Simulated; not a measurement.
CdO (rock salt, Fm-3m) at seven volumes, r²SCAN in a plane-wave PAW code, scaled uniformly. One row is withheld.

```tsv
V (Å³/atom)	P (GPa)
11.854	?
12.245	10.64
12.636	4.86
13.027	0.00
13.417	-4.10
13.808	-7.55
14.199	-10.45
```

Fit the shown pressures and predict the withheld one.

P = (3/2)B₀(x^(7/2) − x^(5/2))[1 + (3/4)(B′ − 4)(x − 1)] with x = (V₀/V)^(2/3). Least squares on the six rows gives V₀ = 13.026 Å³/atom, B₀ = 149 GPa, B′ = 4.72. At V = 11.854, x = 1.0649 and P = 17.56 GPa. The run itself gave 17.50 GPa.

Symmetry was held in the r²SCAN relaxation; of distortions, only those at the zone centre were tested.

Potentials: the later of the program's two PAW sets.
